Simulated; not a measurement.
Computed properties of BIr

BIr:
```cif
data_BIr
_chemical_formula_sum 'Ir1 B1'
_space_group_name_H-M_alt 'Pm-3m'
_space_group_IT_number 221
_space_group_name_Hall '-P 4 2 3'
_cell_length_a 2.71356
_cell_length_b 2.71356
_cell_length_c 2.71356
_cell_angle_alpha 90.000
_cell_angle_beta 90.000
_cell_angle_gamma 90.000
loop_
_atom_site_label
_atom_site_type_symbol
_atom_site_symmetry_multiplicity
_atom_site_Wyckoff_symbol
_atom_site_fract_x
_atom_site_fract_y
_atom_site_fract_z
_atom_site_occupancy
Ir1 Ir 1 a 0.00000 0.00000 0.00000 1
B1 B 1 b 0.50000 0.50000 0.50000 1
```

Space group Pm-3m (No. 221), CsCl type; conventional cell a = b = c = 2.714 Å, α = β = γ = 90.00°.

Method: the unnamed program at the PBEsol level (PAW). Structure relaxed to zero pressure with the same functional. Other levels are named where they apply.

### Cell and energy

Volume per atom: 9.99 Å³
Density: 16.87 g/cm³
Formation energy from the elements (no fitted shifts): 0.094 eV/atom

### Electronic structure

- Electronic character: metallic (no gap)
- Density of states at the Fermi level: 0.15 states/eV per atom (mean over ±0.08 eV)
- Gap with spin–orbit coupling: none (metallic)

### Mechanics

- Bulk modulus (Birch–Murnaghan fit): 368 GPa
- Pressure derivative B′: 4.6
- Elastic constants (relaxed ions, GPa): C11 = 780, C12 = 163, C44 = -7.7
- Mechanical stability: unstable (C has a negative eigenvalue)

### Phonons

Zone-centre stability: unstable, softest mode 225i cm⁻¹

The cell is a constructed one: a structure type filled with these elements; neither database checked (COD, Materials Project) lists it. Whether it is the stable phase at ambient conditions was not checked. Symmetry was held in the PBEsol relaxation. The run is not spin-polarised. As this level gives no gap, shear constants depend on the k-mesh and smearing (Fermi–Dirac, 0.1 eV here). As this level gives no gap, phonon frequencies hold no LO–TO term and depend on the k-mesh and smearing (Fermi–Dirac, 0.1 eV here). The references are the lowest solids computed at this level, not always the standard phases. Spin–orbit coupling is left out wherever it is not named.

Potentials: the earlier of the program's two PAW sets. The files were generated under PBE; for other functionals the program regenerates the frozen cores, and for LDA and PBEsol the local potential too.
